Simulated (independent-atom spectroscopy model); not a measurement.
**Cu₃NiHgSe₄: ion backscattering**

Material: Cu₃NiHgSe₄, density 6.417 g/cm³ (from a DFT-relaxed cell). Calculated for a thin film: kinematic factor at the mean atomic weight, Rutherford cross section in the laboratory frame with L'Ecuyer screening, area = atoms × cross section. Energy loss, isotope splitting and nuclear resonances are left out, resolution is ideal, and atoms about as light as the ion give no peak.

Input settings:

```yaml
task: "rbs"
elements: ["Cu", "Ni", "Hg", "Se"]
counts: [3, 1, 1, 4]
density: 6.417   # g/cm^3
ion: "He"
ion_energy: 1.5   # MeV
scattering_angle: 120   # deg
```

Conditions: 1.5 MeV ⁴He ions, scattering angle 120°.

| energy (keV) | assignment | relative intensity | kinematic factor | cross section (b/sr) |
| --- | --- | --- | --- | --- |
| 1222 | Ni | 12.4 | 0.8147 | 3.18 |
| 1241 | Cu | 39.9 | 0.8276 | 3.41 |
| 1288 | Se | 73.2 | 0.8588 | 4.69 |
| 1413 | Hg | 100.0 | 0.9419 | 25.6 |
